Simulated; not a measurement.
La:
```cif
data_La4
_chemical_formula_sum 'La4'
_space_group_name_H-M_alt 'P 1'
_space_group_IT_number 1
_cell_length_a 3.64901
_cell_length_b 3.64901
_cell_length_c 11.75737
_cell_angle_alpha 90.000
_cell_angle_beta 90.000
_cell_angle_gamma 120.000
loop_
_space_group_symop_operation_xyz
  'x, y, z'
loop_
_atom_site_label
_atom_site_type_symbol
_atom_site_fract_x
_atom_site_fract_y
_atom_site_fract_z
_atom_site_occupancy
La1 La 0.00000 0.00000 0.00000 1
La2 La 0.00000 0.00000 0.50000 1
La3 La 0.33333 0.66667 0.25000 1
La4 La 0.66667 0.33333 0.75000 1
```

Relaxed with PBEsol.

Task: Which orbitals make up the states near the Fermi level in PBEsol in a plane-wave PAW code?

Result: Within 0.5 eV of the Fermi level: La 5d 75 %, La 4f 15 %, La 6s 6 %. Projections are on Löwdin-orthogonalised atomic valence shells; empty p or d shells of many metals are not among them.

Task: Tabulate the density of states.

Result: States/eV per cell of 4 atoms, in 0.25 eV bins, energy from the Fermi level.

```tsv
E (eV)	total	La 5d	La 4f	La 6s
-3.30	0.00	0.00	0.00	0.00
-3.05	0.10	0.00	0.00	0.08
-2.80	0.21	0.00	0.00	0.17
-2.55	0.31	0.01	0.00	0.25
-2.30	0.43	0.02	0.00	0.34
-2.05	1.26	0.65	0.01	0.49
-1.80	3.76	2.61	0.05	0.87
-1.55	6.02	4.27	0.12	1.28
-1.30	7.98	6.10	0.27	1.23
-1.05	6.60	5.23	0.27	0.80
-0.80	7.20	5.85	0.38	0.65
-0.55	5.05	4.17	0.35	0.31
-0.30	5.76	4.67	0.56	0.27
-0.05	5.12	3.94	0.68	0.26
0.20	7.78	5.54	1.35	0.52
0.45	6.04	4.03	1.43	0.34
0.70	6.62	4.08	1.88	0.39
0.95	8.48	4.75	2.87	0.48
1.20	8.76	4.14	3.79	0.50
```

Space group P6_3/mmc (dhcp (α-La type)). Symmetry was held in the PBEsol relaxation. Spin–orbit coupling is left out wherever it is not named.

Potentials: the earlier of the program's two PAW sets. The files were generated under PBE; for other functionals the program regenerates the frozen cores, and for LDA and PBEsol the local potential too.
